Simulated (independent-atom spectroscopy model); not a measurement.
**X-ray fluorescence of Li₆Br₃N**

Material: Li₆Br₃N, density 2.788 g/cm³ (from a cell in the Crystallography Open Database). Simulated primary fluorescence of a thick homogeneous sample (Sherman equation, xraylib cascade cross sections); no secondary enhancement or detector response. Only a fixed set of main lines is modelled (Kα, Kβ; from Sc Lℓ, Lη, Lα, Lβ1-4,6,15, Lγ1-3; from Gd Mα and Mβ, which are rough), and Siegbahn partners within 80 eV are merged at their weighted mean. Lines under 1 keV or 0.3 % are left out.

Input settings:

```yaml
task: "xrf"
elements: ["Li", "Br", "N"]
counts: [6, 3, 1]
density: 2.788   # g/cm^3
photon_energy: 15.0   # keV
incidence_angle: 45   # deg
take_off_angle: 45   # deg
```

Conditions: 15 keV photons, incidence 45°, take-off 45° from the surface.

```csv
energy (keV),assignment,relative intensity,depth (μm)
1.481,"Br Lα1,2",0.36,2.6
11.908,"Br Kα1,2",100.0,22
13.290,"Br Kβ1,3",16.2,23
13.469,Br Kβ2,1.2,23
```

The depth is the 1/e sampling depth of each line in this geometry.

No peak is listed for Li, N: its lines are not excited, lie outside the range or fall under the cut.
